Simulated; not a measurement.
HfO₂:
```cif
data_Hf2O4
_chemical_formula_sum 'Hf2 O4'
_space_group_name_H-M_alt 'P 1'
_space_group_IT_number 1
_cell_length_a 3.57679
_cell_length_b 3.57679
_cell_length_c 5.20265
_cell_angle_alpha 90.000
_cell_angle_beta 90.000
_cell_angle_gamma 90.000
loop_
_space_group_symop_operation_xyz
  'x, y, z'
loop_
_atom_site_label
_atom_site_type_symbol
_atom_site_fract_x
_atom_site_fract_y
_atom_site_fract_z
_atom_site_occupancy
Hf1 Hf 0.00000 0.00000 0.00000 1
Hf2 Hf 0.50000 0.50000 0.50000 1
O1 O 0.00000 0.50000 0.19615 1
O2 O 0.00000 0.50000 0.69615 1
O3 O 0.50000 0.00000 0.30385 1
O4 O 0.50000 0.00000 0.80385 1
```

This is the r²SCAN-relaxed structure.

Problem. All from plane-wave PAW r²SCAN, unless another level is named. Predict the static dielectric constant ε0 (ions relaxed, cell fixed).

Solution. 174 (xx = yy), 16.7 (zz).

Problem. And the Born charges (a third of the trace)?

Solution. Hf +5.27, O -2.63 e.

Problem. What about the Bader charges?

Solution. Hf +2.74, O -1.37 e.

Problem. Predict the electronic dielectric constant ε∞ (DFPT).

Solution. 4.89 (xx = yy), 4.42 (zz).

Space group P4_2/nmc. This is a known high-temperature phase of the composition, computed here at zero pressure and temperature. Symmetry was held in the r²SCAN relaxation; of distortions, only those at the zone centre were tested. No spin polarisation was allowed. Scalar-relativistic: spin–orbit coupling is off unless named, which matters more the heavier the elements.

Potentials: the later of the program's two PAW sets.
